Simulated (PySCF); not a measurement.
A molecule has these computed properties:

| Item | Value |
|---|---|
| dipole moment (PBE/def2-TZVP, PySCF; gas phase, geometry B3LYP-D3(BJ)/def2-SVP) | 2.12 D |
| mean static polarisability (PBE/def2-TZVP, PySCF; gas phase, geometry B3LYP-D3(BJ)/def2-SVP) | 56.9 bohr³ |
| dipole moment (r2SCAN/def2-TZVP, PySCF; gas phase, geometry B3LYP-D3(BJ)/def2-SVP) | 2.14 D |
| highest occupied level (r2SCAN/def2-TZVP, PySCF; gas phase, geometry B3LYP-D3(BJ)/def2-SVP) | -7.65 eV |
| orbital gap (r2SCAN/def2-TZVP, PySCF; gas phase, geometry B3LYP-D3(BJ)/def2-SVP) | 6.47 eV |
| highest occupied level (PBE/def2-TZVP, PySCF; gas phase, geometry B3LYP-D3(BJ)/def2-SVP) | -7.32 eV |
| orbital gap (PBE/def2-TZVP, PySCF; gas phase, geometry B3LYP-D3(BJ)/def2-SVP) | 5.79 eV |
| mean static polarisability (r2SCAN/def2-TZVP, PySCF; gas phase, geometry B3LYP-D3(BJ)/def2-SVP) | 54.7 bohr³ |

Problem. To which candidate do these values belong?
(A) CH3AlBrF (SMILES [CH3][Al]([F])[Br])
(B) C7H8O (SMILES Cc1ccc(O)cc1)
(C) C2H7AlS (SMILES [CH3][Al]([CH3])[SH])
(D) C4H7BFN (SMILES C=C=CB(F)NC)

Solution. A, CH3AlBrF (SMILES [CH3][Al]([F])[Br]). The others differ: C2H7AlS (SMILES [CH3][Al]([CH3])[SH]) has highest occupied level -6.25 eV (PBE/def2-TZVP, PySCF) and highest occupied level -6.54 eV (r2SCAN/def2-TZVP, PySCF); C7H8O (SMILES Cc1ccc(O)cc1) has orbital gap 4.09 eV (PBE/def2-TZVP, PySCF; gas phase, geometry ωB97X-D3(BJ)/def2-SVP) and highest occupied level -5.24 eV (PBE/def2-TZVP, PySCF; gas phase, geometry ωB97X-D3(BJ)/def2-SVP); C4H7BFN (SMILES C=C=CB(F)NC) has orbital gap 4.39 eV (PBE/def2-TZVP, PySCF; gas phase, geometry r2SCAN-D4/def2-SVP) and highest occupied level -5.92 eV (PBE/def2-TZVP, PySCF; gas phase, geometry r2SCAN-D4/def2-SVP).
